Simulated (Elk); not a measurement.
## Band table of CaMg

```
CELL_PARAMETERS angstrom
3.66812 0.00000 0.00000
-1.83406 3.17668 0.00000
0.00000 0.00000 5.62230
ATOMIC_POSITIONS crystal
Ca 0.00000 0.00000 0.50000
Mg 0.66667 0.33333 0.00000
```

Atoms are numbered in the order listed.

The cell is the one relaxed in the Materials Project (mp-1038961), not relaxed further here; entries there can be hypothetical.

These are results of DFT, PBE, all-electron APW+lo, Dirac cores, scalar-relativistic bands with second-variational spin-orbit coupling in Elk 11.2.3 with local patches, not measurements.

Settings: a Γ-centred 10×10×6 k mesh, Fermi–Dirac smearing of 0.0816 eV, R·Kmax = 8 on the mean sphere radius, lmax = 10, no spin polarisation; local orbitals for empty d or f shells were added to the species files; no run of a second program bears this one out, and levels, gaps and moments can depend on Elk's basis and start; second-variational spin–orbit splittings of p shells run somewhat low.

Path points, in fractions of the reciprocal vectors: Γ (0.000, 0.000, 0.000), M (0.500, 0.000, 0.000), K (0.333, 0.333, 0.000), A (0.000, 0.000, 0.500), L (0.500, 0.000, 0.500), H (0.333, 0.333, 0.500). Levels in eV from the Fermi level; bands 17 to 44, counted from the lowest band of the run. The gap is zero.

```
# k(1/Å) point b17 b18 b19 b20 b21 b22 b23 b24 b25 b26 b27 b28 b29 b30 b31 b32 b33 b34 b35 b36 b37 b38 b39 b40 b41 b42 b43 b44
0.000 Γ -5.16 -5.16 -0.78 -0.78 -0.36 -0.36 2.62 2.62 2.63 2.63 3.88 3.88 3.89 3.89 4.59 4.59 8.95 8.95 8.97 8.97 9.10 9.10 9.74 9.74 9.75 9.75 11.70 11.70
0.247 - -4.92 -4.92 -0.52 -0.52 -0.28 -0.28 2.26 2.26 2.83 2.83 3.79 3.79 3.86 3.86 4.55 4.55 6.86 6.86 7.84 7.84 8.89 8.89 10.56 10.56 10.83 10.83 11.25 11.25
0.494 - -4.19 -4.19 -0.05 -0.05 0.15 0.15 1.41 1.41 3.41 3.41 3.58 3.58 3.77 3.77 3.96 3.96 5.31 5.31 6.76 6.76 8.36 8.36 8.79 8.79 10.63 10.63 12.09 12.09
0.742 - -3.05 -3.05 0.08 0.08 0.23 0.23 0.77 0.77 3.32 3.32 3.39 3.39 3.59 3.59 4.19 4.19 5.08 5.08 5.97 5.97 7.75 7.75 7.88 7.88 8.50 8.50 11.04 11.04
0.989 M -1.75 -1.75 -1.32 -1.32 0.37 0.37 0.84 0.84 3.31 3.31 3.47 3.47 3.70 3.70 4.73 4.73 4.95 4.95 5.51 5.51 7.14 7.14 7.43 7.43 7.95 7.95 10.64 10.64
1.179 - -1.62 -1.62 -1.22 -1.22 0.47 0.47 0.85 0.85 2.65 2.65 3.40 3.41 4.13 4.13 4.29 4.29 5.02 5.02 5.21 5.21 7.37 7.37 7.42 7.42 9.07 9.08 9.60 9.60
1.370 - -1.25 -1.24 -0.90 -0.89 0.56 0.57 0.76 0.76 1.98 1.98 3.02 3.02 3.32 3.33 4.79 4.79 4.81 4.81 6.10 6.10 7.32 7.33 7.37 7.37 8.52 8.53 8.65 8.65
1.560 K -0.85 -0.84 -0.35 -0.35 -0.32 -0.31 1.04 1.05 1.56 1.56 2.91 2.92 3.16 3.17 4.64 4.65 5.11 5.11 7.08 7.09 7.16 7.16 7.25 7.26 7.52 7.52 8.17 8.18
1.845 - -2.38 -2.38 0.20 0.20 0.54 0.54 0.74 0.75 2.30 2.30 2.59 2.59 3.58 3.59 4.58 4.58 5.05 5.05 5.43 5.43 7.64 7.65 8.37 8.38 8.76 8.77 8.98 8.98
2.131 - -3.88 -3.88 0.06 0.06 0.41 0.41 1.21 1.21 3.19 3.19 3.21 3.21 4.03 4.03 4.19 4.19 4.93 4.94 5.53 5.53 8.56 8.57 10.35 10.35 10.53 10.55 10.65 10.65
2.416 - -4.83 -4.83 -0.44 -0.44 -0.25 -0.25 2.15 2.15 2.90 2.90 3.74 3.74 3.87 3.88 4.53 4.53 6.81 6.81 7.01 7.01 9.64 9.65 10.29 10.29 10.41 10.41 11.52 11.53
2.702 Γ -5.16 -5.16 -0.78 -0.78 -0.36 -0.36 2.62 2.62 2.63 2.63 3.88 3.88 3.89 3.89 4.59 4.59 8.95 8.95 8.97 8.97 9.10 9.10 9.74 9.74 9.75 9.75 11.70 11.70
2.888 - -5.03 -5.03 -1.75 -1.75 0.54 0.54 2.63 2.63 2.64 2.64 3.85 3.85 3.85 3.85 4.78 4.78 9.09 9.09 9.11 9.11 9.15 9.15 9.67 9.67 9.67 9.67 10.82 10.82
3.074 - -4.64 -4.64 -2.79 -2.79 1.31 1.31 2.64 2.64 2.65 2.65 3.78 3.78 3.79 3.79 5.28 5.28 9.05 9.05 9.11 9.11 9.12 9.12 9.96 9.96 9.97 9.97 10.02 10.02
3.261 A -4.26 -4.26 -3.39 -3.39 1.59 1.59 2.65 2.65 2.66 2.66 3.75 3.75 3.76 3.76 5.63 5.63 8.72 8.72 9.03 9.03 9.04 9.04 9.98 9.98 10.37 10.37 10.37 10.37
3.508 - -4.05 -4.05 -3.12 -3.12 1.74 1.74 2.33 2.33 2.87 2.87 3.24 3.24 3.63 3.63 6.12 6.12 7.39 7.39 8.45 8.45 8.60 8.60 9.17 9.17 9.81 9.81 11.12 11.12
3.755 - -3.44 -3.44 -2.35 -2.35 1.60 1.60 2.14 2.14 2.16 2.16 3.34 3.34 3.46 3.46 5.16 5.16 7.31 7.31 7.51 7.51 7.84 7.84 8.36 8.36 8.85 8.85 9.68 9.68
4.002 - -2.46 -2.46 -1.26 -1.26 0.64 0.64 0.91 0.91 2.43 2.43 3.07 3.07 4.22 4.22 4.26 4.26 6.10 6.10 6.87 6.87 7.48 7.48 8.44 8.44 8.48 8.48 9.41 9.41
4.250 L -1.46 -1.46 -0.60 -0.60 -0.43 -0.43 0.38 0.38 2.40 2.40 2.97 2.97 3.97 3.97 4.74 4.74 5.69 5.69 6.61 6.61 7.36 7.36 7.84 7.84 8.28 8.28 10.39 10.39
4.440 - -1.33 -1.33 -0.51 -0.51 -0.30 -0.29 0.41 0.41 2.41 2.41 2.47 2.47 4.03 4.03 4.78 4.78 5.56 5.56 5.74 5.74 7.00 7.00 8.59 8.60 8.61 8.61 10.89 10.89
4.630 - -0.96 -0.96 -0.25 -0.25 -0.01 0.00 0.55 0.56 1.37 1.37 2.37 2.37 4.19 4.19 4.95 4.95 4.98 4.99 5.17 5.17 5.97 5.98 9.22 9.23 10.21 10.21 11.34 11.34
4.821 H -0.49 -0.49 -0.12 -0.12 0.13 0.15 0.56 0.57 0.71 0.73 2.25 2.25 4.32 4.32 4.65 4.66 4.90 4.90 5.22 5.23 5.46 5.47 9.88 9.89 10.57 10.58 11.31 11.32
5.106 - -1.87 -1.87 -0.65 -0.64 0.81 0.82 0.99 0.99 1.30 1.31 2.50 2.50 4.45 4.45 4.58 4.58 5.01 5.01 5.63 5.63 6.38 6.39 8.99 9.00 9.73 9.73 11.56 11.56
5.392 - -3.17 -3.17 -2.03 -2.03 1.43 1.43 2.17 2.17 2.25 2.25 2.58 2.58 3.72 3.72 5.39 5.39 5.75 5.75 7.32 7.33 7.99 8.01 8.04 8.04 8.94 8.95 10.79 10.80
5.677 - -3.99 -3.99 -3.03 -3.03 1.79 1.79 2.23 2.23 2.94 2.94 3.14 3.14 3.53 3.54 6.24 6.24 7.34 7.35 7.61 7.61 8.55 8.55 9.75 9.75 10.00 10.00 10.32 10.33
5.963 A -4.26 -4.26 -3.39 -3.39 1.59 1.59 2.65 2.65 2.66 2.66 3.75 3.75 3.76 3.76 5.63 5.63 8.72 8.72 9.03 9.03 9.04 9.04 9.98 9.98 10.37 10.37 10.37 10.37
```

Timing: the Elk run behind this (2 atoms in its input) took 4.4 min of wall time on one thread of Arm Neoverse V1. Command: `OMP_NUM_THREADS=1 elk`. The host was shared with other jobs.
